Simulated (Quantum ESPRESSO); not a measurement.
Field gradients of MgPb2WO6 from a PBE PAW density (pw.x of a modified build of Quantum ESPRESSO, JTH datasets) with the all-electron reconstruction of Petrilli and co-workers, 22.5 Ha, k-mesh 5×5×5 through Γ:

```xyz
10
Lattice="0.0000 4.0021 4.1234 4.0021 0.0000 4.1234 4.0021 4.0021 0.0000" Properties=species:S:1:pos:R:3 pbc="T T T"
Mg     4.0021     4.0021     4.1234
Pb     6.0032     6.0032     6.1851
Pb     2.0011     2.0011     2.0617
W      0.0000     0.0000     0.0000
O      4.0021     6.0748     4.1234
O      4.0021     1.9295     4.1234
O      1.9295     4.0021     4.1234
O      6.0748     4.0021     4.1234
O      4.0021     4.0021     6.2885
O      4.0021     4.0021     1.9583
```
The cell was made here from a computed Materials Project entry: strained by +2 % along the cube axis and by -1 % across it, atoms relaxed (PBE without dispersion, pw.x of Quantum ESPRESSO, symmetry kept). The parent is MgPb2WO6 in Fm-3m; whether this form has been observed was not checked. Stability against distortions was not tested. The run has no spin polarisation.

Vzz is the sum of three terms, each taken along its main axis: the smooth valence density, the ions (nucleus and frozen core) with the augmentation charges of all other spheres, and the all-electron minus smooth density in the atom's own sphere. The split hangs on the datasets.  Cores are frozen. Against all-electron runs on small test molecules, this scheme's |Vzz| missed by −2 to +6 % on O. Mg, Pb, W had no test against all-electron runs. Spin–orbit coupling is left out, a limit on Pb, W.

```csv
site,smooth valence density,ions and other spheres,own sphere,Vzz (a.u.)
Mg (atom 1),0.058,-0.052,___,___
"Pb (atoms 2, 3)",-0.002,0.003,___,___
W (atom 4),0.024,-0.021,___,___
"O1 (atoms 5, 6, 7, 8)",0.222,-0.206,___,___
```

Task: Some entries are withheld; supply them.

Result: 
- Mg (atom 1), own sphere: 0.108
- Mg (atom 1), Vzz (a.u.): 0.114
- Pb (atoms 2, 3), own sphere: 0.173
- Pb (atoms 2, 3), Vzz (a.u.): 0.173
- W (atom 4), own sphere: 0.915
- W (atom 4), Vzz (a.u.): 0.917
- O1 (atoms 5, 6, 7, 8), own sphere: 0.077
- O1 (atoms 5, 6, 7, 8), Vzz (a.u.): 0.093
